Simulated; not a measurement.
# PaTe2 in the fluorite structure

Computed with an electronic-structure code (plane waves, PAW, 420 eV cutoff): PBE+U (U_eff = 3 eV on Pa 5f), scalar-relativistic, collinear spin, 8×8×8 k-mesh, Gaussian smearing of 0.05 eV; PAW files: the program's generated set soft_2.

```
Pa Te
1.0
     0.00000    3.75221    3.75221
     3.75221    0.00000    3.75221
     3.75221    3.75221    0.00000
Pa Te
1 2
Direct
  0.00000 0.00000 0.00000
  0.25000 0.25000 0.25000
  0.75000 0.75000 0.75000
```

The structure was built from a prototype; whether the compound forms in it isn't claimed.

Magnetic state: ferromagnetic, site spin moments Pa 1.02 μB.

The cell above was scaled in volume, with the cubic shape held. Energies are counted from the cell above.

Cell and atoms are those of this level's equilibrium.

| V (Å³/atom) | ΔE (meV/atom) | P (GPa) | gap on the mesh (eV) | largest moment (μB) |
| --- | --- | --- | --- | --- |
| 33.28 | 20.1 | 3.5 | metal | 1.00 |
| 33.81 | 10.4 | 2.4 | metal | 1.01 |
| 34.51 | 2.5 | 1.2 | metal | 1.01 |
| 35.22 | 0.0 | 0.0 | metal | 1.02 |
| 35.92 | 2.4 | -1.1 | metal | 1.03 |
| 36.63 | 9.2 | -2.0 | metal | 1.03 |
| 37.68 | ? | ? | ? | ? |
| 38.74 | 52.0 | -4.4 | 0.16 | 1.05 |

Fill in the withheld row.

ΔE (meV/atom): 26.8, P (GPa): -3.3, gap on the mesh (eV): 0.07, largest moment (μB): 1.04.

What do the points give for the equilibrium volume, the bulk modulus and its pressure derivative (third-order Birch–Murnaghan)?

V0 = 35.21 Å³/atom, B0 = 55 GPa, B0′ = 4.1.

B0·V0 = 55.4 GPa × 35.21 Å³ = 12.18 eV/atom sets the scale: near the minimum ΔE ≈ ½ B0 V0 x², with x = V/V0 − 1, and a pressure of 0.6 GPa squeezes the volume by about 1 %. At the ends of the curve: x = −5.5 % predicts 18.3 meV/atom and the run gives 20.1; x = +10.0 % predicts 61.2 meV/atom and the run gives 52.0. The lopsidedness is anharmonic: atoms resist being pushed together more than being pulled apart.

With a Hubbard U or exact exchange the result depends on the state in which the open shell ends, and a lower one can't be excluded. No spin–orbit coupling, a notable omission for heavy elements. The order of the orbitals lowers the symmetry, along an axis that is one of several equivalent ones. Site moments are of spin, integrated over atomic spheres. A U this large suits insulating oxides and halides; in metallic or weakly ionic compounds it tends to overlocalise the f shell and to swell the cell, often by several per cent. Moments, order and f weight that it makes in a metal aren't predictions. No antiparallel order was tried.

Time and hardware: 8 of the runs behind this (inputs of 3 atoms) took 62 s to 2.1 min of wall time each (median 73 s), on 2 threads of Arm Neoverse V2. Launch command: `dft run input.yaml --threads 2 --pin off --max-ram 3072MiB --backend cpu --events-out ev --progress --plain --runs-dir out`. The hosts were shared, and the program was a development build.
